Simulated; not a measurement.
Question: CeN (rock salt, space group No. 225) is relaxed with PBEsol in a plane-wave PAW code. What lattice parameters of the conventional cell result?

Answer: a = 4.989 Å.

Question: Is it a metal or does it have a gap at this level?

Answer: No gap at this level.

Space group Fm-3m (rock salt). The workflow started from an entry of the Crystallography Open Database (COD). Its standing as an ambient phase is unchecked. The PBEsol relaxation kept the symmetry of its start; its stability against distortions is not shown here. The workflow began spin-polarised and lost its moments. The cell computed holds one magnetic atom, so no antiferromagnetic order was within reach. The 4f shell is in the valence. No Hubbard U is applied. Spin–orbit coupling is left out wherever it is not named.

Potentials: the later of the program's two PAW sets.
